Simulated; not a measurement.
SrCd₂P₂:
```
SrCd2P2
1.0
    4.30908     0.00000     0.00000
   -2.15454     3.73177     0.00000
    0.00000     0.00000     7.18483
Sr Cd P
1 2 2
Cartesian
  0.00000   0.00000   0.00000
  0.00000   2.48785   4.56360
  2.15454   1.24392   2.62123
  2.15454   1.24392   5.37032
  0.00000   2.48785   1.81450
```

Tensor components refer to the Cartesian frame of this cell.

Question: Give the high-frequency dielectric tensor and the Born effective charge tensors of the independent atoms from DFPT, the unnamed program at the PBEsol level (PAW).

Answer: 
ε∞:
```
12.1  0.00  0.00
0.00  12.1  0.00
0.00  0.00  11.0
```
Z* of atom 1 (Sr), rows: field, columns: displacement, in e:
```
2.36  0.00  0.00
0.00  2.36  0.00
0.00  0.00  3.36
```
Z* of atom 2 (Cd), rows: field, columns: displacement, in e:
```
2.06  0.00  0.00
0.00  2.06  0.00
0.00  0.00  1.65
```
Z* of atom 4 (P), rows: field, columns: displacement, in e:
```
-3.24   0.00   0.00
 0.00  -3.24   0.00
 0.00   0.00  -3.33
```

Static charges for comparison (Bader): Sr1 +1.37, Cd2 +0.44, P4 -1.13 e. Born charges measure polarisation by displacement and can exceed these by far.

Space group P-3m1. The workflow started from a Materials Project entry (that database holds measured and hypothetical structures alike); the Crystallography Open Database copy checked does not list it. Its standing as an ambient phase is unchecked. The PBEsol relaxation kept the symmetry of its start; whether a distortion lowers the energy is not shown. Spin–orbit coupling is left out wherever it is not named.

Potentials: the later of the program's two PAW sets.
